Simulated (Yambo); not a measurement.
Absorption of a free-standing SnF4 monolayer (symmetry P4/mmm, slab cell 16.8 Å high) with and without the electron-hole interaction (Yambo, PBE bands; 12×12×1 mesh, 12 valence and 4 conduction bands, static screening with 73 bands and a 3 Ry block, scissor 5.21 eV, Tamm-Dancoff, stochastic integration of W near q = 0; field along x).

| E (eV) | Im α, BSE (Å) | Im α, independent quasiparticles (Å) |
|---|---|---|
| 4.66 | 0.01 | 0.00 |
| 4.76 | 0.02 | 0.00 |
| 4.86 | 0.02 | 0.00 |
| 4.96 | 0.02 | 0.00 |
| 5.06 | 0.03 | 0.00 |
| 5.16 | 0.03 | 0.00 |
| 5.26 | 0.05 | 0.00 |
| 5.37 | 0.06 | 0.00 |
| 5.47 | 0.10 | 0.00 |
| 5.57 | 0.18 | 0.00 |
| 5.67 | 0.39 | 0.00 |
| 5.77 | 1.00 | 0.00 |
| 5.87 | 0.99 | 0.00 |
| 5.97 | 0.39 | 0.00 |
| 6.07 | 0.18 | 0.00 |
| 6.17 | 0.10 | 0.00 |
| 6.27 | 0.07 | 0.00 |
| 6.37 | 0.05 | 0.00 |
| 6.47 | 0.04 | 0.00 |
| 6.57 | 0.04 | 0.00 |
| 6.67 | 0.04 | 0.00 |
| 6.77 | 0.04 | 0.00 |
| 6.87 | 0.04 | 0.00 |
| 6.97 | 0.04 | 0.00 |
| 7.07 | 0.05 | 0.00 |
| 7.17 | 0.06 | 0.00 |
| 7.27 | 0.07 | 0.00 |
| 7.37 | 0.09 | 0.00 |
| 7.47 | 0.14 | 0.00 |
| 7.57 | 0.24 | 0.00 |
| 7.67 | 0.51 | 0.00 |
| 7.77 | 1.30 | 0.00 |
| 7.87 | 1.56 | 0.00 |
| 7.97 | 0.63 | 0.00 |
| 8.07 | 0.29 | 0.01 |
| 8.17 | 0.17 | 0.01 |
| 8.27 | 0.12 | 0.01 |
| 8.37 | 0.11 | 0.01 |
| 8.47 | 0.10 | 0.01 |
| 8.57 | 0.11 | 0.01 |
| 8.67 | 0.13 | 0.01 |
| 8.77 | 0.17 | 0.01 |
| 8.88 | 0.26 | 0.01 |
| 8.98 | 0.44 | 0.01 |
| 9.08 | 0.81 | 0.01 |
| 9.18 | 1.49 | 0.02 |
| 9.28 | 2.03 | 0.02 |
| 9.38 | 1.17 | 0.03 |
| 9.48 | 0.57 | 0.04 |
| 9.58 | 0.33 | 0.08 |
| 9.68 | 0.22 | 0.15 |
| 9.78 | 0.19 | 0.20 |
| 9.88 | 0.18 | 0.18 |
| 9.98 | 0.20 | 0.23 |
| 10.08 | 0.33 | 0.23 |
| 10.18 | 0.57 | 0.16 |
| 10.28 | 0.36 | 0.20 |
| 10.38 | 0.25 | 0.22 |
| 10.48 | 0.26 | 0.20 |
| 10.58 | 0.26 | 0.17 |
| 10.68 | 0.24 | 0.19 |
| 10.78 | 0.30 | 0.19 |
| 10.88 | 0.35 | 0.21 |
| 10.98 | 0.49 | 0.21 |
| 11.08 | 0.74 | 0.25 |
| 11.18 | 1.00 | 0.29 |
| 11.28 | 0.76 | 0.41 |
| 11.38 | 0.46 | 0.48 |
| 11.48 | 0.44 | 0.56 |
| 11.58 | 0.78 | 0.61 |

The scissor comes from a G0W0 run whose convergence isn't established. Broadening 0.1 eV. The band window holds all transitions up to 16.7 eV. Fine structure above the onset can come from the mesh.

Spin-orbit splittings are left out.

Bands and orbitals come from the standard potentials; the scissor and the G0W0 gaps come from a run at the same geometry on the stringent ones, which hold whole semicore shells in the valence.

Geometry relaxed with PBEsol; primitive cell a = b = 4.119 Å, c = 16.800 Å, α = β = γ = 90.00°.

This is a model layer cut from the bulk structure; whether it is stable on its own was not checked.
